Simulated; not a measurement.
Problem. Li (9R (Sm type), R-3m) is relaxed with the unnamed program at the r²SCAN level (PAW). What lattice parameters of the conventional cell result?

Solution. a = 3.095 Å, c = 22.758 Å.

Problem. Give the free coordinates with the occupied sites.

Solution. In one choice of origin and axes:

```json
[
 {"atom": "Li", "site": "6c", "symmetry": "3m", "x": "0.0000", "y": "0.0000", "z": "0.2222"},
 {"atom": "Li", "site": "3a", "symmetry": "-3m", "x": "0.0000", "y": "0.0000", "z": "0.0000"}
]
```

The first step of the workflow began from a Materials Project structure, measured or hypothetical; the Crystallography Open Database files this formula in space group No. 166, but the cells were not matched. It is not the phase usual at ambient conditions (space group No. 229). The cell was relaxed with r²SCAN under the symmetry of its start; whether a distortion lowers the energy is not shown. Axis ratios of metals converge slowly with the k-mesh, so a and c are less sure than the volume.

Potentials: the earlier of the program's two PAW sets.
